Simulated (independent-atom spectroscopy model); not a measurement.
Calculated thin-foil intensities (RBEB ionisation, xraylib yields and rates) for an ideal detector. Only a fixed set of main lines is modelled (Kα, Kβ; from Sc Lℓ, Lη, Lα, Lβ1-4,6,15, Lγ1-3; from Gd Mα and Mβ, which are rough), and Siegbahn partners within 80 eV are merged at their weighted mean. Lines under 0.5 % are left out. Conditions: 80 keV beam, spectrum up to 20 keV.

Question: Every element of the compound shows at least one peak. Which elements are present, and in what ratio?

```
energy (keV)  relative intensity
       0.525               100.0
       0.556                 5.6
       0.568                 1.6
       0.637                41.8
       0.648                12.9
       0.720                 2.5
       0.811                 3.0
       0.831                0.69
       0.929                47.5
       0.949                12.2
       1.022                 2.4
       1.582                26.5
       1.633                 7.4
       5.895                56.3
       6.490                 7.5
       6.753                0.55
       7.650                12.3
       8.041                37.0
       8.607                0.99
       8.709                 5.2
       8.847                 1.3
       8.905                 5.0
       9.048                 2.1
      10.144                0.93
      10.490                0.57
```

In this model the signal per atom, relative to the largest, is 0.314 for the peak at 0.525, 0.530 for the peak at 5.895, 0.597 for the peak at 0.929, 1.00 for the peak at 1.582.

Answer: LuMn₄Cu₃O₁₂. Assignments: 0.525 O Kα1,2, 0.556 Mn Lℓ, 0.568 Mn Lη, 0.637 Mn Lα1,2, 0.648 Mn Lβ1, 0.720 Mn Lβ3,4, 0.811 Cu Lℓ, 0.831 Cu Lη, 0.929 Cu Lα1,2, 0.949 Cu Lβ1, 1.022 Cu Lβ3,4, 1.582 Lu Mα1,2, 1.633 Lu Mβ, 5.895 Mn Kα1,2, 6.490 Mn Kβ1,3, 6.753 Lu Lℓ, 7.650 Lu Lα1,2, 8.041 Cu Kα1,2, 8.607 Lu Lβ4, 8.709 Lu Lβ1, 8.847 Lu Lβ3, 8.905 Cu Kβ1,3, 9.048 Lu Lβ2,15, 10.144 Lu Lγ1, 10.490 Lu Lγ2,3. Intensity over signal per atom gives O 100.0/0.314 ≈ 320, Mn 56.3/0.530 ≈ 110, Cu 47.5/0.597 ≈ 80, Lu 26.5/1.00 ≈ 27, in the ratio 12 : 4 : 3 : 1.
